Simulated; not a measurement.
Question: NbIr (L1₀ or tetragonal B2, P4/mmm) is relaxed with DFT-PBEsol with PAW potentials. What lattice parameters of the conventional cell result?

Answer: a = 2.840 Å, c = 3.857 Å.

The workflow started from an entry of the Crystallography Open Database (COD). Whether it is the stable phase at ambient conditions was not checked. The cell was relaxed with PBEsol under the symmetry of its start; its stability against distortions is not shown here. No spin polarisation was allowed. Axis ratios of metals converge slowly with the k-mesh, so a and c are less sure than the volume. Spin–orbit coupling is left out wherever it is not named.

Potentials: the later of the program's two PAW sets.
